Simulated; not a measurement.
With DFT-PBE with PAW potentials, HfO2 in the fluorite structure (Fm-3m) relaxes to a = 5.098 Å. Hf has 8 nearest neighbours from 2.21 Å (cubic); O has 4 nearest neighbours from 2.21 Å (tetrahedral). Its formation energy from the elements is -3.35 eV/atom, with no fitted shifts.

The Kohn–Sham gap is 3.75 eV (direct). The valence maximum lies at X and the conduction minimum at X (3 equivalent valleys). The screened hybrid HSE06 puts the gap at 5.34 eV. Gap from PBE with spin–orbit coupling: 3.75 eV. Electrons at the band edge weigh 0.74, 0.74, 1.2 mₑ (principal values). The hole mass is 0.29, 3.1, 3.1 mₑ (principal values).

An equation-of-state fit gives a bulk modulus of 246 GPa. The relaxed-ion elastic constants in GPa are C11 = 546, C12 = 95.8, C44 = 64.7. The elastic constants imply a Debye temperature near 482 K. Perturbation theory gives ε∞ = 5.30. Letting the ions move raises it to ε0 = 41.3. Born charges are Hf +5.54, O -2.77 e. The phonon dispersion is unstable, down to 182i cm⁻¹. Without the LO–TO term the highest mode at Γ lies at 563 cm⁻¹. Bader charges are Hf +2.69, O -1.34 e.

This is a known high-temperature phase of the composition, computed here at zero pressure and temperature. The PBE relaxation kept the symmetry of its start. No spin polarisation was allowed. The references are the lowest solids computed at this level, not always the standard phases (solids in place of the gases). Spin–orbit coupling is left out wherever it is not named.

Potentials: the later of the program's two PAW sets.
